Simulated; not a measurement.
The slice is one period of a {110} plane through atoms; its size isn't given.

All values below come from PBEsol (plane waves to 420 eV, PAW, scalar-relativistic). Near the nuclei the fields are pseudised (PAW); where an atom keeps semicore shells as valence, they peak there.

```
|2244668899999988887777777777778888999999886644|
|5566889999999999888888777788888899999999998866|
|7788889999999999998888888888889999999999998888|
|8899999999999999999999999999999999999999999999|
|9999999999999999999999999999999999999999999999|
|8888888899999999999999888899999999999999888888|
|7777778888889999999988777788999999998888887777|
|6666777777888899998877666677889999888877777766|
|5555666666778888888888777788888888887766666655|
|4444555566667788888888888888888888776666555544|
|3333444455666677888888999988888877666655444433|
|2233334444556677778888888888887777665544443333|
|2222223344555566777788888888777766555544332222|
|1111222233445566667777777777776666554433222211|
|1111112233334455666666777766666655443333221111|
|1111112222334444555566666666555544443322221111|
|1111111122333344445555555555554444333322111111|
|1111112222223333444444444444444433332222221111|
|2222222222222233333333444433333333222222222222|
|2222222222222222333333333333333322222222222222|
|3333333333332222222222222222222222223333333333|
|4444444444333322222222222222222222333344444444|
|5555555544443333222222111122222233334444555555|
|6666666655554433222222111122222233445555666666|
|7777777766554444332222111122223344445566777777|
|8888887777665544333322222222333344556677778888|
|9988888877776655443333222233334455667777888888|
|8888888888776666554433333333445566667788888888|
|7777888888887766555544444444555566778888888877|
|5566777788888877665555444455556677888888777766|
|2233557788888877776655555555667777888888775533|
|0022557788998888777766666666777788889988775522|
```
Scale: ten equal steps from -1.55 (start of '0') to -0.02 (end of '9'), in the order '0123456789'. Values: log₁₀ of the valence density in e/Å³. The map has 23 points along u (two characters each, u = 0 at the left) and 32 along v (v = 0 in the bottom row). The scale is logarithmic, as a density can span decades between atoms and voids.

```
|xxxxxx--##@@@@@@%%##**++++**##%%@@@@@@##--xxxx|
|xxxxxx**@@@@@@@@@@%%##****##%%@@@@@@@@@@**xxxx|
|  ::++%%@@@@@@@@@@%%##****##%%@@@@@@@@@@%%++::|
|==++##@@@@@@@@@@@@%%**====**%%@@@@@@@@@@@@##++|
|**##%%@@@@@@@@@@@@##==::::==##@@@@@@@@@@@@%%##|
|####%%@@@@@@@@@@##==xxxxxxxx==##@@@@@@@@@@%%##|
|**####%%%%@@%%%%++xxxxxxxxxxxx++%%%%@@%%%%####|
|++****####%%##**--xxxxxxxxxxxx--**##%%####****|
|====++++******++--xxxxxxxxxxxx--++******++++==|
|::::----==++++==--..xxxxxxxx..--==++++==----::|
|......::----====----::::::::----====----::....|
|      ..::----====================----::..    |
|        ..::--==++++++****++++++==--::..      |
|        ....::--==++++****++++==--::....      |
|          ..::--====++++++++====--::..        |
|            ..::----========----::..          |
|              ..::::--------::::..            |
|                ....::::::::....              |
|                    ........                  |
|                                              |
|......                                    ....|
|::::::....                            ....::::|
|====--::::..                        ..::::--==|
|++++++==--::..                    ..::--==++++|
|******++==--::..                ..::--==++****|
|####****++==--::..            ..::--==++****##|
|**********++==--::..        ..::--==++********|
|======++++++====::....    ....::====++++++====|
|......--==++++++==::........::==++++++==--....|
|xxxxxx..--++****++==--::::--==++****++--..xxxx|
|xxxxxx  --**####**++==----==++**####**--  xxxx|
|xxxxxx..++##%%%%##**++====++**##%%%%##++..xxxx|
```
Scale: ten equal steps from 0.01 (start of ' ') to 0.95 (end of '@'), in the order ' .:-=+*#%@'. Values: electron localisation function (ELF). The map has 23 points along u (two characters each, u = 0 at the left) and 32 along v (v = 0 in the bottom row). Points within 0.4 Å of a nucleus are blanked (x), as the pseudised field means little there.

Q: Which relaxed crystal do these maps come from?
A. InP (zinc blende)
B. BP (zinc blende)
C. hypothetical VN (zinc blende)

A: B, BP (zinc blende). Atoms on the slice: P at (0.00, 0.00); B at (0.50, 0.75)

All were relaxed with their symmetry unable to fall. VN is run without spin polarisation. VN was placed on the zincblende prototype; in this space group it isn't among the measured cells at hand, so it is a hypothetical phase, unless it forms under other conditions; the measured ambient cells at hand have space group No. 225.
